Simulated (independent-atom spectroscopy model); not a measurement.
## Angle-resolved photoemission from 1.4 nm In₂O₃ on GaAs

Model calculation of the angle-resolved photoelectron peak ratio of a uniform film on a substrate, with effective attenuation lengths from TPP-2M inelastic mean free paths (nominal band gaps) corrected for elastic scattering by the single-scattering albedo, Dirac-Hartree-Slater cross sections, magic-angle geometry in the dipole approximation. Angles are from the surface normal. Film In₂O₃ (7.01 g/cm³) on GaAs (5.32 g/cm³), photon energy 1253.6 eV, peaks In 3d5/2 (film) and As 3p3/2 (substrate).

Attenuation lengths: 1.25 nm for the film peak in the film, 1.62 nm for the substrate peak in the film and 1.98 nm in the substrate.

The ratio is R = R∞·[1 − exp(−d/(L_f cos θ))]/exp(−d/(L_s cos θ)), with L_f and L_s the first two lengths and R∞ = 4.667 the ratio of the bulk signals, which holds the third.

| emission angle (°) | film/substrate ratio |
| --- | --- |
| 0 | 7.47 |
| 10 | 7.63 |
| 20 | 8.16 |
| 30 | 9.19 |
| 40 | 11.1 |
| 45 | 12.6 |
| 50 | 14.8 |
| 55 | 18.1 |
